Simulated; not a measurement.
Phonons of a relaxed structure of W by density-functional perturbation theory (low response-accuracy setting, no LO–TO term) at Γ and zone-boundary points with q components 0 or ½ of the primitive reciprocal vectors. Calculation: PBE (plane waves to 420 eV, PAW, scalar-relativistic). Γ-centred k-mesh 20×20×20, Fermi–Dirac smearing 0.05 eV. The values are rounded to 5 cm⁻¹; in metals and narrow-gap cells they move by 10 % and more with mesh and smearing.

```xyz
1
Lattice="-1.5918 1.5918 1.5918 1.5918 -1.5918 1.5918 1.5918 1.5918 -1.5918" Properties=species:S:1:pos:R:3 pbc="T T T"
W      0.0000     0.0000     0.0000
```

Space group Im-3m (No. 229), bcc (W type).

| q | wavenumbers (cm⁻¹; i marks imaginary) |
|---|---|
| Γ | 0 (×3) |
| N (½, 0, 0) | 135, 145, 215 |
| H (½, ½, ½) | 180 (×3) |

No instability shows at these points (nothing beyond 15i cm⁻¹, the threshold used here). Other wavevectors were not sampled, so this does not prove stability.

No spin polarisation in the result.
